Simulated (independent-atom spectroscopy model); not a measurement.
X-ray reflectivity of Al₂O₃ / Pd / Si

Calculated: specular X-ray reflectivity by Parratt recursion with Névot-Croce roughness and Henke factors; no beam divergence or background; θ is the grazing angle of incidence, not 2θ. Photon energy 10000 eV; layers from the top.

```tsv
layer	density (g/cm³)	thickness (nm)	roughness of its top (nm)
Al₂O₃	3.75	29.2	0.97
Pd	10.63	2.73	0.66
Si	2.33	substrate	0.81
```

(θ (°), log₁₀ R): (0.070, 0.00), (0.090, 0.00), (0.110, 0.00), (0.130, 0.00), (0.150, -0.01), (0.170, -0.01), (0.190, -0.01), (0.210, -0.02), (0.230, -0.08), (0.250, -1.15), (0.270, -0.37), (0.290, -0.59), (0.310, -1.28), (0.330, -0.89), (0.350, -0.78), (0.370, -0.98), (0.390, -1.43), (0.410, -1.42), (0.430, -1.19), (0.450, -1.21), (0.470, -1.44), (0.490, -1.78), (0.510, -1.75), (0.530, -1.59), (0.550, -1.59), (0.570, -1.77), (0.590, -2.06), (0.610, -2.14), (0.630, -2.01), (0.650, -1.96), (0.670, -2.08), (0.690, -2.33), (0.710, -2.53), (0.730, -2.47), (0.750, -2.38), (0.770, -2.43), (0.790, -2.62), (0.810, -2.88), (0.830, -2.96), (0.850, -2.87), (0.870, -2.85), (0.890, -2.97), (0.910, -3.21), (0.930, -3.44), (0.950, -3.44), (0.970, -3.36), (0.990, -3.40), (1.010, -3.58), (1.030, -3.87), (1.050, -4.07), (1.070, -4.02), (1.090, -3.97), (1.110, -4.06), (1.130, -4.31), (1.150, -4.68), (1.170, -4.89), (1.190, -4.79), (1.210, -4.75), (1.230, -4.88), (1.250, -5.18)

The reflectivity stays below one half from 0.25° on. Away from its ends the grid shows 10 minima deeper than 0.02 in log₁₀ R, and log₁₀ R is -5.2 at 1.25°.
